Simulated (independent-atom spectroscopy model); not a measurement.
**GaP: electron backscattering and penetration**

Material: GaP, density 4.14 g/cm³ (nominal value). Simulated by single-scattering Monte Carlo in a thick homogeneous target (6000 tracks per energy, so values carry statistical noise): Dirac partial-wave elastic cross sections of free atoms and continuous slowing down by the Joy-Luo formula, without straggling or secondary electrons. Tracks are followed down to 3 % of the beam energy or 100 eV, whichever is larger.

Input settings:

```yaml
task: "sem"
elements: ["Ga", "P"]
counts: [1, 1]
density: 4.14   # g/cm^3
beam_energy: [3, 7, 50]   # keV
tilt: 45   # deg
```

Beam tilt 45° from the normal.

| beam (keV) | backscatter coefficient | mean exit energy / beam energy | depth holding 99 % of tracks (nm) | median deposition depth (nm) | radius holding 90 % of exits (nm) |
| --- | --- | --- | --- | --- | --- |
| 3 | 0.37 | 0.69 | 97 | 27 | 60 |
| 7 | 0.37 | 0.72 | 370 | 100 | 220 |
| 50 | 0.39 | 0.72 | 9800 | 2900 | 6200 |

Run: 1.1 s of CPU time on 1 thread of Intel(R) Xeon(R) Processor @ 2.60GHz (shared host), peak memory 0.87 GiB.
